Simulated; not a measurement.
RuF₂:
```xyz
3
Lattice="3.1014 0.0000 0.0000 -1.5507 2.6859 0.0000 0.0000 0.0000 32.0000" Properties=species:S:1:pos:R:3 pbc="T T F"
F      0.0000     1.7906    14.6265
Ru     0.0000     0.0000    16.0000
F      0.0000     1.7906    17.3735
```
The run is spin-polarised; directions of the spins, atom by atom: 0 ↑ 0.
Free-standing layer in the xy plane with vacuum along z and no interaction between images.

Relaxed with PBE. Special points in fractions of this cell's reciprocal vectors: Γ (0.000, 0.000, 0.000); M (0.500, 0.000, 0.000); K (0.333, 0.333, 0.000).

### Question
List the band energies nearest the valence-band maximum at these points for DFT-PBE with PAW potentials.

### Answer
In eV from the valence-band maximum; about four levels below and three above (degenerate sets whole), none deeper than 8.9 eV; … stands for higher levels left out; points with the same levels are listed once.

| k | below | above |
|---|---|---|
| Γ ↑ | -1.20 -1.20 -0.83 -0.83 | 1.58 5.99 6.98 |
| M ↑ | -0.77 -0.66 -0.62 -0.09 | 6.62 … |
| K ↑ | -1.30 -0.60 -0.33 0.00 | … |
| Γ ↓ | -3.82 -3.82 -3.62 -0.18 | 0.75 0.75 1.81 1.81 |
| M ↓ | -4.45 -3.89 -3.74 -0.71 | 1.54 1.74 1.90 |
| K ↓ | -4.66 -4.21 -3.88 -0.42 | 1.00 1.90 1.96 |

Space group P-6m2 (1H MX2-type). The layer was typed in or built on a layer type; whether it exists free-standing was not checked. The PBE relaxation kept the symmetry of its start; its stability against distortions is not shown here. Magnetic state: ferromagnetic, chosen from 2 collinear starts compared on coarse meshes (ties went to the first, and starts can fall back to one state), not a proven ground state. No Hubbard U is applied. Scalar-relativistic: spin–orbit coupling is off unless named, which matters more the heavier the elements.

Potentials: the later of the program's two PAW sets.
